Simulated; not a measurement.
A run. Input:

Input:
```yaml
crystal:
  lattice:
    - [2.476497382, 0.0, 0.0]
    - [-1.238248691, 2.1447096452, 0.0]
    - [0.0, 0.0, 52.0]
  periodic: [true, true, false]
  atoms:
    - { symbol: C, position: [0.0, 0.0, 0.3963333165] }
    - { symbol: C, position: [0.3333333333, 0.6666666667, 0.4057079521] }
    - { symbol: C, position: [0.3333333333, 0.6666666667, 0.4355799084] }
    - { symbol: C, position: [0.6666666667, 0.3333333333, 0.4454717274] }
    - { symbol: C, position: [0.6666666667, 0.3333333333, 0.4752205785] }
    - { symbol: C, position: [0.0, 0.0, 0.485128799] }
    - { symbol: C, position: [0.0, 0.0, 0.514871201] }
    - { symbol: C, position: [0.3333333333, 0.6666666667, 0.5247794215] }
    - { symbol: C, position: [0.3333333333, 0.6666666667, 0.5545282726] }
    - { symbol: C, position: [0.6666666667, 0.3333333333, 0.5644200916] }
    - { symbol: C, position: [0.6666666667, 0.3333333333, 0.5942920479] }
    - { symbol: C, position: [0.0, 0.0, 0.6036666835] }
    - { symbol: H, position: [0.0, 0.0, 0.3750024109] }
    - { symbol: H, position: [0.0, 0.0, 0.6249975891] }
kpoints:
  mp_grid: { grid: [18, 18, 1] }
basis: { xc_grid: 2 }
hamiltonian:
  xc: pbe
  pseudopotentials: { kind: paw }
scf:
  occupations: { method: gaussian, width: 0.005 }
relax:
  f_tol: 0.005
  max_steps: 150
output:
  eigenvalues: true
  stress: true
  write_potential: true
  volumetric_format: []
```

Output (shortened):

```
WARN output.stress: scf.convergence.dr2_threshold = 2.5e-8 eV (the default of a walk held to its f_tol) is looser than the 1.4e-9 eV advised for a printed …
Pseudopotential: C, paw, valence charge 4
Pseudopotential: H, paw, valence charge 1
Functional definition: PBE
Crystal: 14 atoms, lattice volume = 276.191 Å³
Basis set: ecut = 420 eV, 5207 PW (Γ), exchange–correlation on 36×36×720 points (8 copies of the dense FFT grid, shifted against one another)
Bands: 39, of which v1, the nominal top of the filled ones, is band 25 counted from 1 (24 counted from 0)
Symmetry: 12 space group operations
Space group: P-3m1 (ITA 164), of the structure as read, at distance tolerance 6.5e-5 Å
k-points: 37 of 324
the search or the solves at the SCF's close seem to have found levels that the self-consistency loop had missed (the run counts 1) …
SCF 1 converged in 9 iterations: F = -3041.884173 eV  dr2 = 3.73e-10
relax step   1: F+E_penalty+E_count = -3041.88417315 eV  Δ(F+E_penalty+E_count) = +0.000e0 eV  max|allowed force component| = 1.413e-1 eV/Å  Δτ_max = 0.0000 Å  (9 SCF iters, dr2 threshold 6.25e-7 eV, accepted)
Crystal: 14 atoms, lattice volume = 276.191 Å³
SCF 2 converged in 8 iterations: F = -3041.886196 eV  dr2 = 7.01e-10
relax step   2: F+E_penalty+E_count = -3041.88619588 eV  Δ(F+E_penalty+E_count) = -2.023e-3 eV  max|allowed force component| = 2.032e-2 eV/Å  Δτ_max = 0.0143 Å  (8 SCF iters, dr2 threshold 1.25e-6 eV, accepted)
Crystal: 14 atoms, lattice volume = 276.191 Å³
SCF 3 converged in 5 iterations: F = -3041.886204 eV  dr2 = 2.61e-10
relax step   3: F+E_penalty+E_count = -3041.88620447 eV  Δ(F+E_penalty+E_count) = -8.595e-6 eV  max|allowed force component| = 6.754e-3 eV/Å  Δτ_max = 0.0003 Å  (5 SCF iters, accepted)
Crystal: 14 atoms, lattice volume = 276.191 Å³
SCF 4 converged in 5 iterations: F = -3041.886207 eV  dr2 = 8.16e-10
relax step   4: F+E_penalty+E_count = -3041.88620653 eV  Δ(F+E_penalty+E_count) = -2.062e-6 eV  max|allowed force component| = 9.421e-4 eV/Å  Δτ_max = 0.0003 Å  (5 SCF iters, accepted)
WARN: The output density's exchange-correlation potential varies sharply where the density is thin …
SCF converged after 5 iterations
Stability not checked: this state was not tested for a lower state beside it, because too few of the mixer's solves of this state at the end of the SCF gave a …
Free energy (F): -3041.886207 eV
Harris-Foulkes:  -3041.886207 eV  (|F-HF|=2.16e-10)
Internal energy: -3041.886207 eV  (E = F + TS)
E sigma→0 (E₀):  -3041.886207 eV
Fermi energy:    -2.135068 eV
--- Per-component energies (eV) ---
  E_band       = -614.755235
  E_kinetic    = 1148.630128
  E_local      = -371609.336820  (includes V_loc(G=0)·N_el)
  E_nonlocal   = 326.262744
  E_hartree    = 185178.067262
  E_xc         = -606.072910
  E_vxc        = -753.409332  (∫ρ·V_xc dr)
  E_paw        = -1193.158368  (= ΣΔE_a)
  E_vpaw       = -83.030763  (= ΣTr[D̂ρ^β])
  E_aug_tail   = -0.002629  (compensation charges beyond the density's cutoff)
  E_ewald      = 183713.724385
  E_smearing   =  0.000000  (= −TS)
  E_closure    =  0.000000  (closes the sum)
  Σ components = -3041.886207   (vs F -3041.886207, Δ=0.00e0)
--- Forces (eV/Å), atoms counted from 1 ---
  atom   1  C      0.00000000     0.00000000    -0.00000520
  atom   2  C      0.00000000     0.00000000    -0.00003996
  atom   3  C      0.00000000     0.00000000     0.00094215
  atom   4  C      0.00000000     0.00000000    -0.00075076
  atom   5  C      0.00000000     0.00000000    -0.00008272
  atom   6  C      0.00000000     0.00000000     0.00026647
  atom   7  C      0.00000000     0.00000000    -0.00026647
  atom   8  C      0.00000000     0.00000000     0.00008272
  atom   9  C      0.00000000     0.00000000     0.00075076
  atom  10  C      0.00000000     0.00000000    -0.00094215
  atom  11  C      0.00000000     0.00000000     0.00003996
  atom  12  C      0.00000000     0.00000000     0.00000520
  atom  13  H      0.00000000     0.00000000    -0.00017750
  atom  14  H      0.00000000     0.00000000     0.00017750
  max |Σ_I F_I| component: 1.16e-16 eV/Å
--- 2D stress c σ (N/m, compression-positive) ---
       33.801890       0.000000       0.000000
        0.000000      33.801890       0.000000
        0.000000       0.000000       0.000000
  P = ½ c Tr σ = 33.8019 N/m
--- Band table (eV; the first three rows and the last of 37) ---
  k-point 0: bands = ["-24.9950", "-24.5230", "-23.7625", "-22.7251", "-21.4652", "-20.1693", "-16.4602", "-14.9638", "-12.9383", "-10.6519", "-8.2851", "-6.0592", "-5.8081", "-5.8081", "-5.5147", "-5.5147", "-5.0651", "-5.0651", "-4.4909", "-4.4909", …
  k-point 1: bands = ["-24.9162", "-24.4446", "-23.6847", "-22.6485", "-21.3904", "-20.0972", "-16.3866", "-14.8949", "-12.8771", "-10.6023", "-8.2541", "-6.2206", "-6.0616", "-6.0016", "-5.9143", "-5.6949", "-5.4467", "-5.2265", "-4.8550", "-4.6330", …
  k-point 2: bands = ["-24.6802", "-24.2097", "-23.4519", "-22.4192", "-21.1664", "-19.8815", "-16.1677", "-14.6906", "-12.6969", "-10.4593", "-8.1754", "-7.2988", "-6.9618", "-6.4894", "-6.4871", "-6.1588", "-6.0997", "-5.7721", "-5.6548", "-5.2043", …
  k-point 36: bands = ["-17.3240", "-17.3240", "-17.3231", "-17.2020", "-17.2020", "-16.0537", "-16.0104", "-14.9664", "-14.9664", "-14.8153", "-14.4219", "-14.4219", "-12.6713", "-12.5754", "-12.5754", "-11.9432", "-11.7975", "-11.7975", "-9.2593", …
  ° read free of the cell's end (the report's vacuum.weakly_bound_levels)
--- Relaxed structure (4 steps of the walk, 4 accepted, 0 SCFs on fresh bases) ---
  F+E_penalty+E_count = -3041.88620653 eV   max|allowed force component| = 9.421e-4 eV/Å
  cell:  # Å, volume = 276.1911 Å³
    - [2.4764973819898066, 0.0, 0.0]
    - [-1.2382486909949033, 2.1447096452088275, 0.0]
    - [0.0, 0.0, 52.0]
  atoms:
    - { symbol: C, position: [0.0, 0.0, 0.3960719700070414] }
    - { symbol: C, position: [0.33333333333333326, 0.6666666666666665, 0.4055379059471944] }
    - { symbol: C, position: [0.33333333333333326, 0.6666666666666665, 0.43542034458225887] }
    - { symbol: C, position: [0.6666666666666665, 0.33333333333333326, 0.4453788098720017] }
    - { symbol: C, position: [0.6666666666666665, 0.33333333333333326, 0.4751443100850694] }
    - { symbol: C, position: [0.0, 0.0, 0.48512034584855307] }
    - { symbol: C, position: [0.0, 0.0, 0.514879654151447] }
    - { symbol: C, position: [0.33333333333333326, 0.6666666666666665, 0.5248556899149307] }
    - { symbol: C, position: [0.33333333333333326, 0.6666666666666665, 0.5546211901279985] }
    - { symbol: C, position: [0.6666666666666665, 0.33333333333333326, 0.5645796554177411] }
    - { symbol: C, position: [0.6666666666666665, 0.33333333333333326, 0.5944620940528056] }
    - { symbol: C, position: [0.0, 0.0, 0.6039280299929586] }
    - { symbol: H, position: [0.0, 0.0, 0.3747267002190811] }
    - { symbol: H, position: [0.0, 0.0, 0.625273299780919] }
```

Cost: about 2.3 core-minutes (a rough figure) on shared cores.

This run is a variant of the relaxed cell: strain -2 % along x, -2 % along y, atoms relaxed.

The layer was typed in or built on a layer type; whether it exists free-standing was not checked. The strained cell keeps its size and symmetry.

Potentials: the later of the program's two PAW sets.

The program is a plane-wave DFT code.
